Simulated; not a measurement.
Input:

Input:
```yaml
crystal:
  lattice:
    - [0.0, 1.9694995412, 1.9694995412]
    - [1.9694995412, 0.0, 1.9694995412]
    - [1.9694995412, 1.9694995412, 0.0]
  atoms:
    - { symbol: Pt, position: [0.0, 0.0, 0.0] }
kpoints:
  mp_grid: { grid: [18, 18, 18] }
hamiltonian:
  xc: r2scan
  pseudopotentials: { paw: { folder: ./paw }, kind: paw }
scf:
  occupations: { method: gaussian, width: 0.1 }
relax:
  f_tol: 0.01
  max_steps: 60
  cell: { stress_tol: 0.015 }
output: { eigenvalues: true }
```

Output (shortened):

```
Pseudopotential: Pt, paw, valence charge 18
Functional definition: r2SCAN
Crystal: 1 atoms, lattice volume = 15.279 Å³
Basis set: ecut = 500 eV, 387 PW (Γ), exchange–correlation on 96×96×96 points (64 copies of the dense FFT grid, shifted against one another)
Bands: 13, of which v1, the nominal top of the filled ones, is band 9 counted from 1 (8 counted from 0)
Symmetry: 48 space group operations
Space group: Fm-3m (ITA 225), of the structure as read, at distance tolerance 2.5e-5 Å
k-points: 195 of 5832
SCF iter   1: F=—  HF=-12538.385110 eV  |F-HF|=—  |Δ(HF+E_count)|=         —  Δρ=6.70e-2  dr2=6.45e-1  dr2_τ=3.62e-2  ethr=3.10e-3  ⟨swp⟩=5.0  Hψ=13985  notcnv=0
preconditioner: auto → none
SCF iter   2: F=—  HF=-12538.238797 eV  |F-HF|=—  |Δ(HF+E_count)|=   1.46e-1  Δρ=3.25e-2  dr2=1.36e-1  dr2_τ=1.45e-2  ethr=3.10e-3  ⟨swp⟩=2.0  Hψ=4811  notcnv=0  defer=6
SCF iter   3: F=—  HF=-12538.251630 eV  |F-HF|=—  |Δ(HF+E_count)|=   1.28e-2  Δρ=6.55e-3  dr2=4.92e-3  dr2_τ=3.06e-4  ethr=7.57e-4  ⟨swp⟩=2.4  Hψ=4202  notcnv=0  defer=6
SCF iter   4: F=—  HF=-12538.253369 eV  |F-HF|=—  |Δ(HF+E_count)|=   1.74e-3  Δρ=1.46e-3  dr2=3.08e-4  dr2_τ=2.91e-5  ethr=2.73e-5  ⟨swp⟩=2.0  Hψ=3530  notcnv=0  defer=6
SCF iter   5: F=—  HF=-12538.253279 eV  |F-HF|=—  |Δ(HF+E_count)|=   8.98e-5  Δρ=1.51e-4  dr2=2.82e-6  dr2_τ=2.58e-7  ethr=1.71e-6  ⟨swp⟩=2.3  Hψ=3676  notcnv=0  defer=6
SCF iter   6: F=—  HF=-12538.253278 eV  |F-HF|=—  |Δ(HF+E_count)|=   1.09e-6  Δρ=2.51e-5  dr2=8.11e-8  dr2_τ=7.77e-9  ethr=5.56e-10  ⟨swp⟩=4.0  Hψ=12899  notcnv=0
SCF iter   7: F=-12538.253278 eV  HF=-12538.253278 eV  |F-HF|=5.28e-10  |Δ(HF+E_count)|=   1.99e-8  Δρ=2.30e-6  dr2=7.88e-10  dr2_τ=5.00e-11  ethr=4.50e-10  ⟨swp⟩=2.6  Hψ=8912  notcnv=0
SCF 1 converged in 7 iterations: F = -12538.253278 eV  dr2 = 7.88e-10
relax step   1: F+E_penalty+E_count = -12538.25327763 eV  Δ(F+E_penalty+E_count) = +0.000e0 eV  max|allowed force component| = 0.000e0 eV/Å  Δτ_max = 0.0000 Å  P = +0.193 GPa  Ω = 15.279 Å³  (7 SCF iters, dr2 threshold 1.00e-7 eV, accepted)
Crystal: 1 atoms, lattice volume = 15.310 Å³
iter 1 solved again at ethr=3.92e-8 eV; its pass at ethr=3.10e-3 eV (dr2=7.06e-6 eV) is discarded
SCF iter   1: F=—  HF=-12538.253113 eV  |F-HF|=—  |Δ(HF+E_count)|=         —  Δρ=2.46e-4  dr2=8.76e-6  dr2_τ=1.21e-4  ethr=3.92e-8  ⟨swp⟩=2.0  Hψ=16354  notcnv=0
preconditioner: auto → none
SCF iter   2: F=—  HF=-12538.253251 eV  |F-HF|=—  |Δ(HF+E_count)|=   1.37e-4  Δρ=1.92e-4  dr2=4.96e-6  dr2_τ=1.41e-6  ethr=3.92e-8  ⟨swp⟩=2.0  Hψ=3921  notcnv=0
SCF iter   3: F=—  HF=-12538.253249 eV  |F-HF|=—  |Δ(HF+E_count)|=   1.51e-6  Δρ=7.34e-5  dr2=5.70e-7  dr2_τ=8.04e-8  ethr=2.76e-8  ⟨swp⟩=2.4  Hψ=3629  notcnv=0
SCF iter   4: F=—  HF=-12538.253249 eV  |F-HF|=—  |Δ(HF+E_count)|=   1.69e-8  Δρ=3.41e-5  dr2=1.83e-7  dr2_τ=1.53e-8  ethr=3.17e-9  ⟨swp⟩=2.1  Hψ=3989  notcnv=0
SCF iter   5: F=-12538.253249 eV  HF=-12538.253249 eV  |F-HF|=2.86e-8  |Δ(HF+E_count)|=   3.91e-8  Δρ=1.64e-5  dr2=4.24e-8  dr2_τ=1.68e-9  ethr=5.17e-10  ⟨swp⟩=3.9  Hψ=7254  notcnv=0
SCF 2 converged in 5 iterations: F = -12538.253249 eV  dr2 = 4.24e-8
relax step   2: F+E_penalty+E_count = -12538.25324915 eV  Δ(F+E_penalty+E_count) = +2.849e-5 eV  max|allowed force component| = 0.000e0 eV/Å  Δτ_max = 0.0000 Å  P = -0.351 GPa  Ω = 15.310 Å³  energy of the carried Pulay correction = -1.318e-5 eV  (5 SCF …
Crystal: 1 atoms, lattice volume = 15.290 Å³
iter 1 solved again at ethr=1.23e-8 eV; its pass at ethr=3.10e-3 eV (dr2=2.22e-6 eV) is discarded
SCF iter   1: F=—  HF=-12538.253222 eV  |F-HF|=—  |Δ(HF+E_count)|=         —  Δρ=1.41e-4  dr2=2.80e-6  dr2_τ=5.11e-5  ethr=1.23e-8  ⟨swp⟩=2.0  Hψ=16364  notcnv=0
preconditioner: auto → none
SCF iter   2: F=—  HF=-12538.253280 eV  |F-HF|=—  |Δ(HF+E_count)|=   5.77e-5  Δρ=1.19e-4  dr2=1.91e-6  dr2_τ=4.97e-7  ethr=1.23e-8  ⟨swp⟩=2.0  Hψ=3946  notcnv=0
SCF iter   3: F=—  HF=-12538.253280 eV  |F-HF|=—  |Δ(HF+E_count)|=   5.73e-7  Δρ=4.82e-5  dr2=2.57e-7  dr2_τ=3.43e-8  ethr=1.06e-8  ⟨swp⟩=2.1  Hψ=3460  notcnv=0
SCF iter   4: F=—  HF=-12538.253279 eV  |F-HF|=—  |Δ(HF+E_count)|=   1.62e-8  Δρ=2.23e-5  dr2=7.76e-8  dr2_τ=6.44e-9  ethr=1.43e-9  ⟨swp⟩=2.1  Hψ=3976  notcnv=0
SCF iter   5: F=—  HF=-12538.253279 eV  |F-HF|=—  |Δ(HF+E_count)|=   1.63e-8  Δρ=1.10e-5  dr2=1.88e-8  dr2_τ=7.57e-10  ethr=4.31e-10  ⟨swp⟩=1.5  Hψ=2961  notcnv=0
SCF iter   6: F=—  HF=-12538.253279 eV  |F-HF|=—  |Δ(HF+E_count)|=   4.25e-9  Δρ=4.55e-6  dr2=3.25e-9  dr2_τ=1.79e-10  ethr=1.04e-10  ⟨swp⟩=2.0  Hψ=3438  notcnv=0
SCF iter   7: F=—  HF=-12538.253279 eV  |F-HF|=—  |Δ(HF+E_count)|=  7.53e-10  Δρ=2.03e-6  dr2=6.41e-10  dr2_τ=4.46e-11  ethr=1.80e-11  ⟨swp⟩=1.6  Hψ=3109  notcnv=0
SCF iter   8: F=—  HF=-12538.253279 eV  |F-HF|=—  |Δ(HF+E_count)|=  1.69e-10  Δρ=4.58e-7  dr2=3.27e-11  dr2_τ=2.27e-12  ethr=3.56e-12  ⟨swp⟩=2.4  Hψ=3477  notcnv=0
SCF iter  10: F=-12538.253279 eV  HF=-12538.253279 eV  |F-HF|=1.09e-11  |Δ(HF+E_count)|=  5.46e-12  Δρ=1.75e-9  dr2=9.19e-17  dr2_τ=2.78e-16  ethr=1.00e-12  ⟨swp⟩=4.0  Hψ=8487  notcnv=0
SCF 3 converged in 10 iterations: F = -12538.253279 eV  dr2 = 9.19e-17
relax step   3: F+E_penalty+E_count = -12538.25327948 eV  Δ(F+E_penalty+E_count) = -1.843e-6 eV  max|allowed force component| = 0.000e0 eV/Å  Δτ_max = 0.0000 Å  P = -0.001 GPa  Ω = 15.290 Å³  energy of the carried Pulay correction = -4.671e-6 eV  (10 SCF iters, accepted)
Crystal: 1 atoms, lattice volume = 15.290 Å³
iter 1 solved again at ethr=5.13e-8 eV; its pass at ethr=3.10e-3 eV (dr2=9.24e-6 eV) is discarded
SCF iter   1: F=—  HF=-12538.253290 eV  |F-HF|=—  |Δ(HF+E_count)|=         —  Δρ=3.00e-6  dr2=1.71e-10  dr2_τ=1.70e-9  ethr=5.13e-8  ⟨swp⟩=2.8  Hψ=20630  notcnv=0
preconditioner: auto → none
SCF iter   2: F=—  HF=-12538.253287 eV  |F-HF|=—  |Δ(HF+E_count)|=   2.17e-6  Δρ=1.38e-6  dr2=3.25e-11  dr2_τ=4.92e-11  ethr=9.52e-13 (applied; sched 1.00e-12)  ⟨swp⟩=2.9  Hψ=4918  notcnv=0
SCF iter   3: F=—  HF=-12538.253287 eV  |F-HF|=—  |Δ(HF+E_count)|=  1.00e-10  Δρ=2.48e-7  dr2=3.24e-12  dr2_τ=3.45e-12  ethr=1.80e-13 (applied; sched 1.00e-12)  ⟨swp⟩=2.0  Hψ=3549  notcnv=0
SCF iter   4: F=-12538.253287 eV  HF=-12538.253287 eV  |F-HF|=5.46e-12  |Δ(HF+E_count)|=  1.82e-12  Δρ=6.45e-8  dr2=7.38e-14  dr2_τ=1.59e-13  ethr=1.00e-12  ⟨swp⟩=4.3  Hψ=8760  notcnv=0
SCF 4 converged in 4 iterations: F = -12538.253287 eV  dr2 = 7.38e-14
relax step   4: F+E_penalty+E_count = -12538.25328738 eV  Δ(F+E_penalty+E_count) = -7.903e-6 eV  max|allowed force component| = 0.000e0 eV/Å  Δτ_max = 0.0000 Å  P =  0.000 GPa  Ω = 15.290 Å³  stress off target by 3.01e-4 GPa  SCF on the basis re-selected at …
basis re-selected at this cell: Δ(F+E_penalty+E_count) = -7.903e-6 eV, ΔP = +0.000 GPa vs the last step
SCF converged after 4 iterations
Stability not checked: this state was not tested for a lower state beside it, because too few of the mixer's solves of this state at the end of the SCF gave a …
Free energy (F): -12538.253287 eV
Harris-Foulkes:  -12538.253287 eV  (|F-HF|=5.46e-12)
Internal energy: -12538.243008 eV  (E = F + TS)
E sigma→0 (E₀):  -12538.248148 eV
Entropy (-TS):   -0.010279 eV (-10.279 meV/atom)
Fermi energy:    22.703997 eV
--- Per-component energies (eV) ---
  E_band       = -153.765509
  E_kinetic    = 597.551770
  E_local      = -1447.023592  (includes V_loc(G=0)·N_el)
  E_nonlocal   = 205.470284
  E_hartree    = 550.734010
  E_xc         = -220.349774
  E_vxc        = -300.058923  (∫ρ·V_xc dr)
  E_paw        = -9509.804537  (= ΣΔE_a)
  E_vpaw       = -331.011470  (= ΣTr[D̂ρ^β])
  E_aug_tail   = 0.000727  (compensation charges beyond the density's cutoff)
  E_vtau       = 19.837679  (kinetic-family band-sum trace: ∫τ·v_τ [+ j·A + Jᵃ·Aᵃ] dr)
  E_ewald      = -2714.590279
  E_core_change = -0.231617  (= ΣΔE_core)
  E_smearing   = -0.010279  (= −TS)
  E_closure    = 0.000000  (closes the sum)
  Σ components = -12538.253287   (vs F -12538.253287, Δ=0.00e0)
  [band-id]    e_kinetic+e_local+e_nonlocal+2·e_hartree+e_vxc+e_vpaw+e_augmentation_tail+e_vtau = -153.765505   (vs E_band -153.765509, Δ=4.53e-6)
--- Forces (eV/Å), atoms counted from 1 ---
  atom   1  Pt     0.00000000     0.00000000     0.00000000
  max |Σ_I F_I| component: 0.0 eV/Å
--- Stress (GPa, compression-positive) ---
       -0.000301       0.000000       0.000000
        0.000000      -0.000301       0.000000
        0.000000       0.000000      -0.000301
  P = ⅓ Tr σ = -0.0003 GPa (-0.003 kbar)
--- Band table (eV; the first three rows and the last of 195) ---
  k-point 0: bands = ["-77.8798", "-31.1885", "-31.1885", "-31.1885", "12.3838", "18.8674", "18.8674", "18.8674", "20.9822", "20.9822", "38.1040", "43.1799", "43.1799"]
  k-point 1: bands = ["-77.8787", "-31.2035", "-31.1907", "-31.1907", "12.5124", "18.8113", "18.9183", "18.9183", "20.9545", "20.9545", "38.2979", "42.5222", "43.3702"]
  k-point 2: bands = ["-77.8757", "-31.2465", "-31.1969", "-31.1969", "12.8863", "18.6680", "19.0511", "19.0511", "20.8965", "20.8965", "38.8236", "41.1102", "43.9226"]
  k-point 194: bands = ["-77.8329", "-31.5351", "-31.4870", "-31.3750", "16.9331", "17.6679", "18.5843", "20.7251", "23.2141", "30.1871", "30.6052", "32.0422", "35.2784"]
--- Relaxed structure (3 steps of the walk, 2 accepted, 1 SCFs on fresh bases) ---
  F+E_penalty+E_count = -12538.25328738 eV   max|allowed force component| = 0.000e0 eV/Å   (the final SCF, on the basis selected at the relaxed cell)
  cell:  # Å, volume = 15.2900 Å³
    - [0.0, 1.9699663347927605, 1.9699663347927605]
    - [1.9699663347927605, 0.0, 1.9699663347927605]
    - [1.9699663347927605, 1.9699663347927605, 0.0]
  atoms:
    - { symbol: Pt, position: [0.0, 0.0, 0.0] }
```

Cost: roughly 23 core-seconds on shared cores.

The r²SCAN relaxation kept the symmetry of its start. The run is not spin-polarised. Scalar-relativistic: spin–orbit coupling is off unless named, which matters more the heavier the elements.

Potentials: the earlier of the program's two PAW sets. The files were generated under PBE; for other functionals the program regenerates the frozen cores, and for LDA and PBEsol the local potential too.

The program is a plane-wave DFT code.
